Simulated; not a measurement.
With DFT-PBEsol with PAW potentials, V$_{2}$GeC in the hexagonal phase (P6_3/mmc; V on 4f, Ge on 2d, C on 2a) relaxes to a = 2.971 Å, c = 12.078 Å. C has 6 nearest neighbours from 2.02 Å (octahedral). Its formation energy from the elements is -0.58 eV/atom, with no fitted shifts.

Electronic character: metallic (no gap). Gap from PBEsol with spin–orbit coupling: none (metallic).

An equation-of-state fit gives a bulk modulus of 198 GPa. The relaxed-ion elastic constants in GPa are C11 = 317, C12 = 128, C13 = 149, C33 = 313, C44 = 163. The elastic constants imply a Debye temperature near 602 K. The highest mode at Γ lies at 701 cm⁻¹.

The workflow started from a Materials Project entry (that database holds measured and hypothetical structures alike); the Crystallography Open Database copy checked does not list it. Its standing as an ambient phase is unchecked. The cell was relaxed with PBEsol under the symmetry of its start; of distortions, only those at the zone centre were tested. No spin polarisation was allowed. As this level gives no gap, shear constants depend on the k-mesh and smearing (Fermi–Dirac, 0.1 eV here). As this level gives no gap, phonon frequencies hold no LO–TO term and depend on the k-mesh and smearing (Fermi–Dirac, 0.1 eV here). On the denser mesh and wider smearing of the elastic run this cell carries a stress of 0.4 GPa. The references are the lowest solids computed at this level, not always the standard phases. Spin–orbit coupling is left out wherever it is not named.

Potentials: the later of the program's two PAW sets.
